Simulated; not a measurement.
Calculated quadrupolar parameters for MoS2

The cell is a structure deposited in the COD.

```cif
data_structure
_symmetry_space_group_name_H-M 'P 1'
_symmetry_Int_Tables_number 1
_cell_length_a 3.1400
_cell_length_b 3.1400
_cell_length_c 12.5300
_cell_angle_alpha 90.000
_cell_angle_beta 90.000
_cell_angle_gamma 120.000
_cell_volume 106.99
loop_
_atom_site_label
_atom_site_type_symbol
_atom_site_fract_x
_atom_site_fract_y
_atom_site_fract_z
_atom_site_occupancy
Mo1 Mo 0.33333 0.66667 0.25000 1
Mo2 Mo 0.66667 0.33333 0.75000 1
S3 S 0.33333 0.66667 0.62500 1
S4 S 0.66667 0.33333 0.12500 1
S5 S 0.33333 0.66667 0.87500 1
S6 S 0.66667 0.33333 0.37500 1
```

Atom numbers follow the list; atoms alike are taken as one site, whose name carries the number of the first.

Method: Kohn–Sham DFT, PBE, plane waves and PAW, scalar-relativistic, collinear spin, 420 eV cutoff, Γ-centred 16×16×4 k-points, Fermi–Dirac smearing 0.02 eV. Start moments as typed (μB): 2 on each Mo, none on the rest.

C_Q = eQV_zz/h, which is 24.18 MHz for Q = 1 b and V_zz = 10²¹ V/m²; η = (V_xx − V_yy)/V_zz. ν_Q = 3|C_Q|/[2I(2I − 1)].

95Mo: I = 5/2, Q = -22.00 mb; ³³S: I = 3/2, Q = -69.40 mb. Quadrupole moments are those of Pyykkö's year-2017 table.

Question: Which values are expected at the nuclei?

Answer: 

```csv
site,atoms (order as listed),first shell,C_Q (MHz),η,ν_Q (MHz)
Mo,"1, 2",6 S at 2.40 Å,3.90,0.00,0.585
S,"3, 4, 5, 6",3 Mo at 2.40 Å,8.89,0.00,4.45
```

An axis of threefold or higher order runs through Mo and S, so V_zz lies along it and η is zero.

At this cell the principal stresses reach 5 GPa in size with PBE, which can matter for small gradients. Without spin–orbit coupling (the program notes it for Mo) the gradients can shift by some per cent, and by up to a factor of two, as the program warns. The start moments die out, and the run ends without spin.

The run took 16 s of wall time (16 s of CPU time) and 0.8 GiB at its peak, on 1 thread of AMD EPYC 9R45 (Zen 5) (x86_64; 16 cores open to the job, memory cap 3.0 GiB, no GPU), a shared host with a load of 0.3 a core.
